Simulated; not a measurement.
Input:

In2O3:
Space group P-3m1 (No. 164); a = b = 3.397 Å, c = 5.965 Å, α = β = 90.00°, γ = 120.00°

```csv
atom,site,symmetry,x,y,z
In,2d,3m.,0.3333,0.6667,0.2379
O,2d,3m.,0.6667,0.3333,0.3477
O,1a,-3m.,0.0000,0.0000,0.0000
```

This is the LDA-relaxed structure.

Question: All from LDA in a plane-wave PAW code, unless another level is named. Predict the electronic dielectric constant ε∞ (DFPT).

Answer: 5.66 (xx = yy), 5.82 (zz).

Question: Predict the Born charges (a third of the trace).

Answer: In +3.42, O -2.49 to -2.18 e.

Question: And the static dielectric constant ε0 (ions relaxed, cell fixed)?

Answer: 32.6 (xx = yy), 43.4 (zz).

The start of the workflow was typed in or built on a structure type; neither database checked (COD, Materials Project) lists it. It is not the phase usual at ambient conditions (space group No. 206). The LDA relaxation started in P3m1 (No. 156) and ended in P-3m1; of distortions, only those at the zone centre were tested. The volume moved by -27 % from the start of the relaxation. Scalar-relativistic: spin–orbit coupling is off unless named, which matters more the heavier the elements.

Potentials: the earlier of the program's two PAW sets. The files were generated under PBE; for other functionals the program regenerates the frozen cores, and for LDA and PBEsol the local potential too.
